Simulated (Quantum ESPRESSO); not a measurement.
**Electric field gradients in K2MgF4**

```
CELL_PARAMETERS angstrom
     -1.97677     1.97677     6.56015
      1.97677    -1.97677     6.56015
      1.97677     1.97677    -6.56015
ATOMIC_POSITIONS crystal
  K  0.64766 0.64766 0.00000
  K  0.35234 0.35234 0.00000
  Mg 0.00000 0.00000 0.00000
  F  0.50000 0.00000 0.50000
  F  0.00000 0.50000 0.50000
  F  0.84753 0.84753 0.00000
  F  0.15247 0.15247 0.00000
```
The cell comes from the Materials Project (a computed structure). It is K2MgF4 in I4/mmm; whether this form has been observed was not checked. Stability against distortions was not tested. Forces on the atoms reach 0.24 eV/Å at this level.

Computed: field gradients by PBE PAW (JTH datasets; density from pw.x of a modified build of Quantum ESPRESSO, gradients reconstructed from it by a script), 22.5 Ha, k-mesh 8×8×8 through Γ.

```
site             site symmetry  Vzz (a.u.)   η_Q        ∣C_Q∣ (MHz)
---------------  -------------  ----------  ----  -----------------
K (atoms 1, 2)             4mm      -0.061  0.00         0.83 (³⁹K)
Mg (atom 3)              4/mmm  under 0.02     –  under 0.94 (²⁵Mg)
F1 (atoms 4, 5)            mmm       0.423  0.05                  –
F2 (atoms 6, 7)            4mm       0.201  0.00                  –
```

Quadrupole moments taken as inputs (sizes, barn, from the tables of PySCF and pymatgen): ³⁹K 0.0585, ²⁵Mg 0.199.

Convention: |Vzz| is the largest principal value, η_Q = (Vxx − Vyy)/Vzz, |C_Q| = |eQVzz/h|. Cores are frozen. Against all-electron runs on small test molecules, this scheme's |Vzz| missed by +10 % on K, −6 to +4 % (−29 % in KF) on F.
